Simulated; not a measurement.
Input for the program (plane-wave DFT, PAW):

```yaml
crystal:
  lattice:
    - [5.2257049377, 0.0, 0.0]
    - [0.0, 5.2257049377, 0.0]
    - [0.0, 0.0, 5.2257049377]
  atoms:
    - { symbol: Na, position: [0.0, 0.5, 0.5] }
    - { symbol: Na, position: [0.5, 0.0, 0.5] }
    - { symbol: Na, position: [0.5, 0.5, 0.0] }
    - { symbol: Sc, position: [0.0, 0.0, 0.0] }
basis:
  ecutwfc: 420
kpoints:
  mp_grid: { grid: [8, 8, 8] }
hamiltonian:
  xc: pbe
scf:
  occupations: { method: gaussian, width: 0.1 }
output:
  forces: true
  stress: true
  eigenvalues: true
  write_density: true
  write_potential: true
  elf: true
  volumetric_format: npy
```

Command:
```bash
dft run input.yaml --threads 1 --pin off --max-ram 1331MiB --backend cpu --events-out ev --progress --plain --runs-dir out
```

Theory: DFT PBE, scalar-relativistic, plane waves, PAW.

Abridged output:

```
Pseudopotentials: kind: paw
Pseudopotential: Na, paw, valence charge 9, recommended cutoff 420 eV (normal)
Pseudopotential: Sc, paw, valence charge 11, recommended cutoff 420 eV (normal)
Functional definition: PBE
Crystal: 4 atoms, lattice volume = 142.704 Å³
Basis set: ecut = 420 eV, 2801 PW (Γ), exchange–correlation on 72×72×72 points (8 copies of the dense FFT grid, shifted against one another)
Bands: 23, of which v1, the nominal top of the filled ones, is band 19 counted from 1 (18 counted from 0)
Symmetry: 48 space group operations
Space group: Pm-3m (ITA 221), of the structure as read, at distance tolerance 5.2e-5 Å
k-points: 35 of 512
Initial density: superposition of atomic densities (neutral atoms: chi_scale 0, normalization atom), corrected by the library's trained network
Initial wavefunctions: pseudopotential atomic-orbital guess
Functional: x = pbe(κ = 0.804, μ = 0.21951497), c = pbe(β = 0.06672455)
SCF iter   1: F=—  HF=-6593.318225 eV  |F-HF|=—  |Δ(HF+E_count)|=         —  Δρ=3.33e-3  dr2=1.97e-2  ethr=1.77e-3  ⟨swp⟩=4.2  Hψ=2807  notcnv=0
SCF iter   2: F=—  HF=-6593.317747 eV  |F-HF|=—  |Δ(HF+E_count)|=   4.78e-4  Δρ=1.66e-3  dr2=5.85e-3  ethr=5.19e-5  ⟨swp⟩=2.1  Hψ=1289  notcnv=0
SCF iter   3: F=—  HF=-6593.317661 eV  |F-HF|=—  |Δ(HF+E_count)|=   8.62e-5  Δρ=1.10e-3  dr2=2.46e-3  ethr=1.54e-5  ⟨swp⟩=2.0  Hψ=872  notcnv=0
SCF iter   4: F=—  HF=-6593.317788 eV  |F-HF|=—  |Δ(HF+E_count)|=   1.27e-4  Δρ=4.44e-4  dr2=5.47e-4  ethr=6.46e-6  ⟨swp⟩=1.5  Hψ=823  notcnv=0
SCF iter   5: F=—  HF=-6593.317768 eV  |F-HF|=—  |Δ(HF+E_count)|=   1.93e-5  Δρ=9.39e-5  dr2=3.65e-5  ethr=1.44e-6  ⟨swp⟩=2.0  Hψ=899  notcnv=0
SCF iter   6: F=—  HF=-6593.317708 eV  |F-HF|=—  |Δ(HF+E_count)|=   6.05e-5  Δρ=2.70e-5  dr2=1.90e-6  ethr=9.62e-8  ⟨swp⟩=2.1  Hψ=954  notcnv=0
SCF iter   7: F=—  HF=-6593.317708 eV  |F-HF|=—  |Δ(HF+E_count)|=   1.98e-7  Δρ=9.92e-6  dr2=2.36e-7  ethr=4.99e-9  ⟨swp⟩=3.0  Hψ=1517  notcnv=0
SCF iter   8: F=-6593.317708 eV  HF=-6593.317708 eV  |F-HF|=2.89e-8  |Δ(HF+E_count)|=   5.87e-8  Δρ=4.86e-6  dr2=4.73e-8  ethr=2.63e-10  ⟨swp⟩=7.9  Hψ=4232  notcnv=0
SCF 1 converged in 8 iterations: F = -6593.317708 eV  dr2 = 4.73e-8
SCF converged after 8 iterations
Free energy (F): -6593.317708 eV
Harris-Foulkes:  -6593.317708 eV  (|F-HF|=2.89e-8)
Internal energy: -6593.287249 eV  (E = F + TS)
E sigma→0 (E₀):  -6593.302478 eV
Entropy (-TS):   -0.030458 eV (-7.615 meV/atom)
Fermi energy:    2.726067 eV
--- Per-component energies (eV) ---
  E_band       = -935.597474
  E_kinetic    = 616.488138
  E_local      = -5303.893775  (includes V_loc(G=0)·N_el)
  E_nonlocal   = 430.162804
  E_hartree    = 1915.428441
  E_xc         = -216.650093
  E_vxc        = -273.276461  (∫ρ·V_xc dr)
  E_paw        = -1745.106321  (= ΣΔE_a)
  E_vpaw       = -235.929636  (= ΣTr[D̂ρ^β])
  E_aug_tail   = -0.000086  (compensation charges beyond the density's cutoff)
  E_ewald      = -2289.716357
  E_smearing   = -0.030458  (= −TS)
--- Forces (eV/Å), atoms counted from 1 ---
  atom   1  Na     0.00000000     0.00000000     0.00000000
  atom   2  Na     0.00000000     0.00000000     0.00000000
  atom   3  Na     0.00000000     0.00000000     0.00000000
  atom   4  Sc     0.00000000     0.00000000     0.00000000
--- Stress (GPa, compression-positive) ---
       -1.295475       0.000000       0.000000
        0.000000      -1.295475       0.000000
        0.000000       0.000000      -1.295475
  P = ⅓ Tr σ = -1.2955 GPa (-12.955 kbar)
--- Band table (eV; the first three rows and the last of 35) ---
  k-point 0: bands = ["-49.6994", "-49.6972", "-49.6972", "-48.2869", "-26.8793", "-26.8793", "-26.8793", "-21.6444", "-21.6444", "-21.6444", "-21.6113", "-21.6113", "-21.6113", "-21.6091", "-21.6091", "-21.6091", "-0.8526", "2.6684", "2.6684", "3.3816", "3.3816", "3.3816", "4.4127"]
  k-point 1: bands = ["-49.6993", "-49.6973", "-49.6972", "-48.2869", "-26.8793", "-26.8792", "-26.8792", "-21.6440", "-21.6440", "-21.6437", "-21.6115", "-21.6115", "-21.6113", "-21.6100", "-21.6094", "-21.6094", "-0.7629", "2.5783", "2.6877", "3.3241", "3.3241", "3.3863", "3.8412"]
  k-point 2: bands = ["-49.6991", "-49.6975", "-49.6972", "-48.2869", "-26.8795", "-26.8792", "-26.8792", "-21.6429", "-21.6429", "-21.6418", "-21.6123", "-21.6121", "-21.6121", "-21.6115", "-21.6098", "-21.6098", "-0.4980", "2.1051", "2.7354", "3.2147", "3.2147", "3.3978", "3.4745"]
  k-point 34: bands = ["-49.6979", "-49.6979", "-49.6979", "-48.2868", "-26.8798", "-26.8798", "-26.8798", "-21.6617", "-21.6266", "-21.6266", "-21.6256", "-21.6256", "-21.6256", "-21.6019", "-21.6019", "-21.6019", "2.4740", "2.4740", "2.4740", "2.8199", "3.0494", "3.0494", "3.0494"]
```

Self-consistency was reached.

Spin polarisation was left out, and a magnetic state may lie lower.

The PBE single point behind this (4 atoms in its input) took 8.6 s on one thread (processor not recorded). The program was a development build.
